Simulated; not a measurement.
How far is this SnTe3 from the hull?

All numbers below come from an electronic-structure code, DFT PBE, scalar-relativistic, plane waves, PAW. Settings: cutoff 420 eV, Γ-centred meshes spaced at most about 0.3 Å⁻¹, and about 0.25 Å⁻¹ or finer for metals (2π included), Gaussian smearing. No spin polarisation.

Energies over the elements count from the elements' standard structures at the same level, with no fitted energy shifts. The references include grey tin.

All energies are static (0 K, no zero-point motion). Spin–orbit coupling, which can matter for Te, is left out. The reference form of Te is held partly by dispersion forces, which this level lacks.

The competitors are the elements and 3 reference phases of this chemical system (from databases or known types: Sn3Te, SnTe, SnTe3), relaxed at the same level; other known phases may be missing.

The candidate was reached from: random cell.

```cif
data_structure
_symmetry_space_group_name_H-M 'Fd-3m:1'
_symmetry_Int_Tables_number 227
_cell_length_a 12.9085
_cell_length_b 12.9085
_cell_length_c 12.9085
_cell_angle_alpha 90.000
_cell_angle_beta 90.000
_cell_angle_gamma 90.000
_cell_volume 2150.93
loop_
_atom_site_label
_atom_site_type_symbol
_atom_site_symmetry_multiplicity
_atom_site_Wyckoff_symbol
_atom_site_fract_x
_atom_site_fract_y
_atom_site_fract_z
_atom_site_occupancy
Sn1 Sn 8 b 0.00000 0.00000 0.50000 1
Te1 Te 16 d 0.12500 0.62500 0.12500 1
Te2 Te 8 a 0.25000 0.25000 0.25000 1
```

The lowest competing mixture at this composition:

```
phase      space group             source  share of atoms  ΔE_f (eV/atom)
   Te                -            element          0.5000           0.000
 SnTe  Fm-3m (No. 225)  Materials Project          0.5000          -0.288
```

Q: What are the hull's energy here, the candidate's formation energy and its margin?

A: The hull lies at -0.144 eV/atom, the weighted sum of the last column. The candidate has 1.008 eV/atom, which is 1.15 eV/atom above it. The candidate matches no cell in the subsets of the Crystallography Open Database and the Materials Project at hand. The margin is far too high for a likely synthesis.
